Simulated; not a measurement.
The relaxed structure here is a generated cell of Cu: the first start was made by placing the elements on the sites of a structure type, and the end was not matched to a known phase here, so it may be hypothetical. Known forms of Cu include space group No. 225.

The end point of a relaxation of Cu. Space group P6₃/mmc (No. 194), AFLOW prototype A_hP4_194_ac (A3', as in La). These are r2SCAN (plane waves to 500 eV, PAW, scalar-relativistic) values and carry that method's errors.

```cif
data_Cu4
_chemical_formula_sum 'Cu4'
_space_group_name_H-M_alt 'P 1'
_space_group_IT_number 1
_cell_length_a 2.52586
_cell_length_b 2.52586
_cell_length_c 8.29862
_cell_angle_alpha 90.000
_cell_angle_beta 90.000
_cell_angle_gamma 120.000
loop_
_space_group_symop_operation_xyz
  'x, y, z'
loop_
_atom_site_label
_atom_site_type_symbol
_atom_site_fract_x
_atom_site_fract_y
_atom_site_fract_z
_atom_site_occupancy
Cu1 Cu 0.00000 0.00000 0.00000 1
Cu2 Cu 0.00000 0.00000 0.50000 1
Cu3 Cu 0.33333 0.66667 0.25000 1
Cu4 Cu 0.66667 0.33333 0.75000 1
```

```yaml
volume_per_atom: 11.46 Å³
density: 9.21 g/cm³
band_gap: zero (metallic)
Density of states at the Fermi level: about 0.33 states/eV/atom (0.05 eV Fermi–Dirac broadening, 21×21×6 k-mesh)
shortest_distances: Cu–Cu 2.53 Å
k-mesh: 21×21×6
```

Band energies at high-symmetry points (eV from the Fermi level; labels of this space group; no spin-orbit coupling), from −5 eV up to 3.7 eV:

| point | energies |
|---|---|
| Γ | -3.53 -3.52 -3.27 -3.27 -3.26 -3.25 -3.25 -3.07 -3.07 -3.03 -3.03 -2.53 -2.53 -2.26 -2.26 -2.10 -2.10 -1.80 -1.80 -1.25 |
| M | -4.96 -4.77 -4.42 -4.33 -4.14 -3.57 -3.35 -3.26 -2.96 -2.57 -2.55 -1.78 -1.74 -1.73 -1.69 -1.64 -1.64 -1.62 -0.73 0.35 1.01 1.63 |
| K | -4.35 -4.32 -4.32 -4.28 -4.28 -4.20 -4.10 -4.10 -3.55 -3.50 -3.50 -3.41 -2.70 -2.70 -2.26 -2.26 -1.96 -1.89 -1.89 -1.82 3.38 3.38 3.69 |
| A | -3.37 -3.37 -3.21 -3.21 -3.21 -3.21 -3.12 -3.12 -3.12 -3.12 -2.86 -2.86 -2.40 -2.40 -2.40 -2.40 -1.92 -1.92 -1.92 -1.92 |
| L | -4.58 -4.58 -3.60 -3.60 -3.07 -3.07 -2.67 -2.67 -2.43 -2.43 -2.00 -2.00 -1.73 -1.73 -1.65 -1.65 0.00 0.00 1.41 1.41 |
| H | -4.37 -4.37 -4.28 -4.28 -4.22 -4.22 -4.10 -4.10 -3.49 -3.49 -3.48 -3.48 -2.69 -2.69 -2.37 -2.37 -1.89 -1.89 -1.79 -1.79 3.53 3.53 |

No spin polarisation in the result.

The run could not lose the symmetry of its start; a randomly shaken copy of 8 atoms returns to this structure.

All atoms sit on sites fixed by symmetry, so only the cell could relax.
